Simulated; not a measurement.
Na2S (anti-fluorite), relaxed with PBEsol (plane waves, PAW): a = 6.501 Å, b = 6.501 Å, c = 6.501 Å, α = 90.00°, β = 90.00°, γ = 90.00°.

```
Property              Result
--------------------  ------
gap (eV)                2.43
B₀ by P(V) fit (GPa)    29.5
```

The same phase is relaxed and computed with HSE06 in the same code. What are the cell and these values now?

a = b = c = 6.5228 Å, α = β = γ = 90.00°.

* **gap (eV)**: 3.51
* **B₀ by P(V) fit (GPa)**: 30.0

All cells were relaxed under the symmetry of their starts (and spin orders); stability against distortions was not tested throughout.

Potentials: the later of the program's two PAW sets.

The program is a plane-wave DFT code.
